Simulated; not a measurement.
WS in space group P-6m2 (No. 187; W on 1a, S on 1d) at seven volumes, DFT-PBEsol with PAW potentials, shape and atoms relaxed at each. One row is withheld.

| V (Å³/atom) | P (GPa) |
|---|---|
| 12.791 | ? |
| 13.213 | 17.08 |
| 13.634 | 7.83 |
| 14.056 | 0.00 |
| 14.478 | -6.55 |
| 14.899 | -11.83 |
| 15.321 | -16.61 |

Question: Fit the shown pressures and predict the withheld one.

Answer: P = (3/2)B₀(x^(7/2) − x^(5/2))[1 + (3/4)(B′ − 4)(x − 1)] with x = (V₀/V)^(2/3). Least squares on the six rows gives V₀ = 14.058 Å³/atom, B₀ = 237 GPa, B′ = 4.86. At V = 12.791, x = 1.0650 and P = 28.18 GPa. The run itself gave 28.00 GPa.

The start of the workflow was typed in or built on a structure type; neither database checked (COD, Materials Project) lists it. Whether it is the stable phase at ambient conditions was not checked. Symmetry was held in the PBEsol relaxation; of distortions, only those at the zone centre were tested. The workflow began spin-polarised and lost its moments. Scalar-relativistic: spin–orbit coupling is off unless named, which matters more the heavier the elements.

Potentials: the earlier of the program's two PAW sets. The files were generated under PBE; for other functionals the program regenerates the frozen cores, and for LDA and PBEsol the local potential too.
